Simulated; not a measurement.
BiPbClO₂ in space group Cmcm (No. 63; Bi on 4c, Pb on 4c, Cl on 4c, O on 8e) under volume change, the unnamed program at the r²SCAN+D4 level (PAW), shape and atoms relaxed at each volume.

| V (Å³/atom) | E − E(relaxed) (meV/atom) | P (GPa) | gap on the k-mesh (eV) |
|---|---|---|---|
| 17.697 | (withheld) | (withheld) | (withheld) |
| 18.281 | 13.0 | 3.85 | 2.38 |
| 18.864 | (withheld) | (withheld) | (withheld) |
| 19.448 | 0.0 | 0.00 | 2.53 |
| 20.031 | 2.6 | -1.39 | 2.61 |
| 20.615 | 9.9 | -2.53 | 2.66 |
| 21.198 | 20.8 | -3.29 | 2.70 |

Q: Some entries are withheld; supply them.

A: 
- 18.864, E − E(relaxed) (meV/atom): 3.0
- 18.864, P (GPa): 1.72
- 18.864, gap on the k-mesh (eV): 2.46
- 17.697, E − E(relaxed) (meV/atom): 31.7
- 17.697, P (GPa): 6.50
- 17.697, gap on the k-mesh (eV): 2.32

Q: What does a third-order Birch–Murnaghan fit give for V₀, B₀ and B′?

A: V₀ = 19.44 Å³/atom, B₀ = 51.1 GPa, B′ = 6.5.

Q: How does the gap respond to pressure, taking its average slope over all seven volumes?

A: dE_g/d ln V ≈ 2.2 eV, so dE_g/dP = −(dE_g/d ln V)/B₀ ≈ -43 meV/GPa (for the gap sampled on this mesh; the slope close to equilibrium is somewhat steeper than this average).

The workflow started from a Materials Project entry (that database holds measured and hypothetical structures alike); the Crystallography Open Database files this formula in space group No. 63, but the cells were not matched. Whether it is the stable phase at ambient conditions was not checked. Symmetry was held in the r²SCAN+D4 relaxation; whether a distortion lowers the energy is not shown. Spin–orbit coupling is left out wherever it is not named.

Potentials: the later of the program's two PAW sets.
